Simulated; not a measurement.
Space group P6₄22 (No. 181); a = b = 3.4587 Å, c = 7.4816 Å, α = β = 90.00°, γ = 120.00°

| atom | site | symmetry | x | y | z |
|---|---|---|---|---|---|
| B | 3c | 222 | 0.5000 | 0.0000 | 0.0000 |
| As | 3d | 222 | 0.5000 | 0.0000 | 0.5000 |

All As atoms are moved by 0.15 Å along [100], the rest is kept.

Which space group has the crystal after this change?

Monoclinic, point group 2 (order 2, from 12), Pearson symbol mS12. Sites in one of the equivalent settings:

Space group C2 (No. 5); a = 5.9907 Å, b = 3.4587 Å, c = 7.4816 Å, α = β = γ = 90.00°

```csv
atom,site,symmetry,x,y,z
B,4c,1,0.2500,0.2500,0.3333
B,2a,2,0.0000,0.5000,0.0000
As,4c,1,0.2500,0.7066,0.1667
As,2b,2,0.5000,0.9566,0.5000
```

Cell and atoms are relaxed ones (PBE, not spin-polarised, no dispersion term). This is a model phase: the elements were set into a structure type, and it need not exist. (spglib and pymatgen; tolerance 0.01 Å.)
